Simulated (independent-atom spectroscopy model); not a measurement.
# PmSe: microprobe k-ratios

Material: PmSe, density 7.23 g/cm³ (from a DFT-relaxed cell). k-ratios are calculated against notional pure-element standards by Monte Carlo with 8000 tracks; absorption is included, secondary fluorescence is not, and H to Be give no line.

Beam 10 keV at normal incidence, take-off angle 40°.

```
 line  mass share (%)  k-ratio  k / mass fraction  escaping fraction  mean depth (nm)
Pm Lα            65.1    0.619               0.95               0.98               79
Se Lα            34.9    0.245               0.70               0.57              130
```

Run: 0.43 s of CPU time on 1 thread of Intel(R) Xeon(R) Processor @ 2.60GHz (shared host), peak memory 0.87 GiB. The time includes the standards where they had not yet been cached.
